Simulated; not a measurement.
Q: BN (NiAs type, P6_3/mmc) is relaxed with the unnamed program at the HSE06 level (PAW). What lattice parameters of the conventional cell result?

A: a = 2.471 Å, c = 3.986 Å.

Q: Is it a metal or does it have a gap at this level?

A: A gap of 2.68 eV, indirect.

A made-up cell: these elements were put on the sites of a structure type. Its sites differ from those of the usual phase in this space group: another stacking or structure type. Symmetry was held in the HSE06 relaxation; its stability against distortions is not shown here. The hybrid was solved on a coarse mesh, the path and, where they were found, the r²SCAN edge points; its band edges are the extreme levels among these.

Potentials: the later of the program's two PAW sets.
